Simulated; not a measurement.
**Does relaxation matter for the field gradients of Cs6AlSb3?**

Start: a COD entry, atoms as given.

```cif
data_Cs6AlSb3
_symmetry_space_group_name_H-M 'P2_1/m'
_symmetry_Int_Tables_number 11
_cell_length_a 10.8446
_cell_length_b 6.5069
_cell_length_c 12.7074
_cell_angle_alpha 90.000
_cell_angle_beta 100.950
_cell_angle_gamma 90.000
loop_
_atom_site_label
_atom_site_type_symbol
_atom_site_symmetry_multiplicity
_atom_site_Wyckoff_symbol
_atom_site_fract_x
_atom_site_fract_y
_atom_site_fract_z
Cs1 Cs 2 e 0.6186 0.2500 0.1741
Cs3 Cs 2 e 0.2549 0.2500 0.2831
Cs5 Cs 2 e 0.9576 0.2500 0.4230
Cs7 Cs 2 e 0.5988 0.2500 0.8657
Cs9 Cs 2 e 0.6316 0.2500 0.5190
Cs11 Cs 2 e 0.9475 0.2500 0.0518
Al Al 2 e 0.8244 0.7500 0.2209
Sb15 Sb 2 e 0.6883 0.7500 0.3753
Sb17 Sb 2 e 0.0701 0.7500 0.2679
Sb19 Sb 2 e 0.7126 0.7500 0.0188
```

One atom of each set is listed.

Method: Kohn–Sham DFT, PBE, plane waves and PAW, scalar-relativistic, 420 eV cutoff, Γ-centred 3×5×3 k-points, Fermi–Dirac smearing 0.02 eV.

The largest force at the start is 0.17 eV/Å. Relaxing the ions at fixed cell moves them by 0.020 Å at most (atom 17, Sb) and 0.012 Å rms.

```
site  moved (Å)                                             first shell before                                              first shell after  V_zz before (10²¹ V/m²)  η before
 Cs1      0.012       7 Cs at 3.88–4.42 Å, 2 Al at 3.93 Å, 5 Sb at 3.95–4.12 Å       7 Cs at 3.90–4.43 Å, 2 Al at 3.92 Å, 5 Sb at 3.95–4.12 Å                    10.06      0.78
 Cs3      0.001                       4 Sb at 3.81–4.27 Å, 8 Cs at 3.97–4.59 Å                       4 Sb at 3.80–4.25 Å, 8 Cs at 3.96–4.58 Å                     9.26      0.37
 Cs5      0.008  6 Cs at 3.82–4.70 Å, 6 Sb at 4.00–4.34 Å, 3 Al at 4.23–4.69 Å  6 Cs at 3.83–4.68 Å, 6 Sb at 4.00–4.33 Å, 3 Al at 4.22–4.70 Å                     3.00      0.25
 Cs7      0.011       5 Sb at 3.87–4.25 Å, 7 Cs at 3.88–4.49 Å, 1 Al at 4.51 Å       5 Sb at 3.87–4.24 Å, 7 Cs at 3.90–4.49 Å, 1 Al at 4.51 Å                    -6.14      0.18
 Cs9      0.006                       4 Sb at 3.80–3.95 Å, 8 Cs at 3.95–4.59 Å                       4 Sb at 3.79–3.94 Å, 8 Cs at 3.96–4.58 Å                     3.31      0.33
Cs11      0.006  6 Cs at 3.77–4.70 Å, 6 Sb at 3.96–4.30 Å, 3 Al at 4.25–4.62 Å  6 Cs at 3.77–4.68 Å, 6 Sb at 3.96–4.31 Å, 3 Al at 4.25–4.63 Å                    -1.35      0.71
  Al      0.004                                            3 Sb at 2.62–2.67 Å                                            3 Sb at 2.63–2.68 Å                     4.37      0.13
Sb15      0.014                                                 1 Al at 2.67 Å                                                 1 Al at 2.68 Å                    10.62      0.93
Sb17      0.020                                                 1 Al at 2.62 Å                                                 1 Al at 2.63 Å                   -13.37      0.53
Sb19      0.019                                                 1 Al at 2.62 Å                                                 1 Al at 2.64 Å                   -13.97      0.81
```

Question: What are V_zz and η after the relaxation?

Answer: 

```csv
site,V_zz after,η after,change of V_zz
Cs1,10.05,0.78,-0.01
Cs3,9.45,0.36,+0.19
Cs5,2.98,0.37,-0.02
Cs7,-6.10,0.19,+0.04
Cs9,3.38,0.30,+0.07
Cs11,-1.48,0.47,-0.13
Al,4.28,0.12,-0.09
Sb15,11.36,0.87,+0.74
Sb17,-13.74,0.61,-0.37
Sb19,-14.49,0.89,-0.52
```

The largest change of V_zz is on Sb15, from 10.62 to 11.36. In per cent, |V_zz| changes by -1 to +9 on Cs, -2 on Al, +3 to +7 on Sb (all sites that start above 0.5). Where |V_zz| stays above 0.1, η moves most on Cs11, from 0.71 to 0.47.

Without spin–orbit coupling (the program notes it for Cs and Sb) the gradients can shift by some per cent, and by up to a factor of two, as the program warns. With these PAW files V_zz is typically within 2 to 3 % of all-electron values, but misses above 10 % occur on Sb.

Cost: of two timed runs behind this (inputs of 20 atoms), the shorter took 1.8 min of wall time and the longer 3.3 min, on one thread of Intel Xeon 6975P-C (Granite Rapids). Launch command: `dft run input.yaml --threads 1 --pin off --max-ram 3072MiB --backend cpu --events-out ev --progress --plain --runs-dir out`. The hosts were shared, and the program was a development build.
